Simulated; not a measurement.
## BePH₄NO₄ — electric field gradients

The cell is a Materials Project structure (computed, not necessarily an observed phase), taken as it stands.

Space group Pna2_1 (No. 33); a = 8.7099, b = 8.5871, c = 4.9265 Å.

```csv
site,Wyckoff,site symmetry,x,y,z
Be,4a,1,0.6735,0.5939,0.6627
H5,4a,1,0.0123,0.7218,0.3451
H9,4a,1,0.5074,0.7094,0.0294
H11,4a,1,0.9020,0.6348,0.1023
H15,4a,1,0.0998,0.6256,0.0890
P,4a,1,0.3153,0.5849,0.6622
N,4a,1,0.0045,0.6913,0.1447
O29,4a,1,0.2328,0.9545,0.9652
O30,4a,1,0.7359,0.4631,0.4494
O31,4a,1,0.7367,0.7642,0.5825
O35,4a,1,0.4886,0.6076,0.6558
```

One atom of each set is listed.

Method: Kohn–Sham DFT, PBE, plane waves and PAW, scalar-relativistic, 420 eV cutoff, Γ-centred 3×3×5 k-points, Fermi–Dirac smearing 0.02 eV.

V_zz is the principal component of the electric field gradient with the largest magnitude, η = (V_xx − V_yy)/V_zz and C_Q = eQV_zz/h.

9Be: I = 3/2, Q = 52.88 mb; ²H: I = 1, Q = 2.858 mb; 14N: I = 1, Q = 20.44 mb; 17O: I = 5/2, Q = -25.58 mb. Nuclear quadrupole moments: year-2017 set (Pyykkö).

```tsv
site	atoms	first shell	V_zz (10²¹ V/m²)	η	C_Q (MHz)
Be	4	4 O at 1.61–1.63 Å; also 1 N at 3.35 Å	0.10	0.44	0.134
H5	4	1 N at 1.02 Å; also 2 O at 2.13–2.28 Å	3.18	0.03	0.219
H9	4	1 N at 1.02 Å; also 1 O at 2.04 Å	3.14	0.00	0.217
H11	4	1 N at 1.04 Å; also 1 O at 1.79 Å	2.63	0.01	0.182
H15	4	1 N at 1.04 Å; also 1 O at 1.76 Å	2.55	0.01	0.176
P	4	4 O at 1.52–1.54 Å	-0.77	0.77	–
N	4	4 H at 1.02–1.04 Å; also 1 Be at 3.35 Å	-0.63	1.00	-0.312
O29	4	1 P at 1.54 Å, 1 Be at 1.63 Å; also 1 H at 1.79 Å	8.98	0.37	-5.55
O30	4	1 P at 1.54 Å, 1 Be at 1.63 Å; also 1 H at 1.76 Å	9.08	0.33	-5.61
O31	4	1 P at 1.52 Å, 1 Be at 1.61 Å, angle 150°	9.81	0.07	-6.07
O35	4	1 P at 1.52 Å, 1 Be at 1.62 Å, angle 168°; also 1 H at 2.04 Å	9.79	0.09	-6.05
```

At H5, H9, H11 and H15 V_zz points along its bond to N (within 2°) in each case. At O31 V_zz runs parallel to the line that joins its two neighbours (within 10°). At O35 V_zz points along the line of its two bonds (within 5°).

P has no stable isotope with a ground-state quadrupole moment in the table, so no C_Q is given.

At this cell the PBE pressure is 6 GPa, so with PBE the cell would grow if it were relaxed. The entry's cell may itself be off. The largest force is 0.7 eV/Å, so the atoms aren't at the calculated equilibrium and relaxing them would move these values. The lattice is static: at room temperature ammonium may turn and average the couplings of its hydrogen. Where η is near 1 the sign of V_zz means little.

The run took 48 s of wall time (48 s of CPU time) and 0.89 GiB at its peak, on 1 thread of Intel Xeon 6975P-C (Granite Rapids) (x86_64; 4 cores open to the job, memory cap 2.5 GiB, no GPU), a shared host with a load of 0.5 a core.
